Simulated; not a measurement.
## How far is this TaW2N4 from the hull?

Method: DFT PBE, scalar-relativistic, plane waves, PAW. All cells share a 420 eV cutoff and Γ-centred k meshes spaced about 0.3 Å⁻¹ or finer (0.25 for metals, 2π included). No spin polarisation.

Energies over the elements count from the elements' standard structures at the same level (N₂ as a molecule), with no fitted energy shifts.

Temperature and zero-point effects are left out. Spin–orbit coupling, which can matter for Ta and W, is left out. A magnetic state wasn't ruled out in cells without spin, among them TaW2N4 C2/m.

The competitors are the elements and 15 reference phases of this chemical system (from databases or known types, among them Ta2N, Ta3N, Ta3N5, Ta3W, Ta4N3, Ta4N5, Ta5N6, TaN), relaxed at the same level; other known phases may be missing.

The candidate was reached from: a relaxed cell, shaken at random and relaxed again.

```
Ta W N
1.0
     3.05360   -2.96727    0.00000
     3.05360    2.96727    0.00000
    -3.03114    0.00000    4.17816
Ta W N
1 2 4
Direct
  0.00000 0.00000 0.50000
  0.72602 0.27398 0.00000
  0.27398 0.72602 0.00000
  0.76100 0.76100 0.98233
  0.23900 0.23900 0.01767
  0.50000 0.00000 0.50000
  0.00000 0.50000 0.50000
```

Question: Where does it stand against these competitors?

Answer: Not stable. Its formation energy is -0.464 eV/atom. The lowest competing mixture at this composition is this:

```tsv
phase	space group	source	share of atoms	ΔE_f (eV/atom)
TaN	P-62m (No. 189)	Materials Project	0.2857	-1.164
W2N3	Cm (No. 8)	Materials Project	0.7143	-0.440
```

The mixture lies at -0.647 eV/atom, and the candidate lies 183 meV/atom above it. The candidate matches no cell in the subsets of the Crystallography Open Database and the Materials Project at hand. It is metastable at best. Phonons aren't part of this comparison.
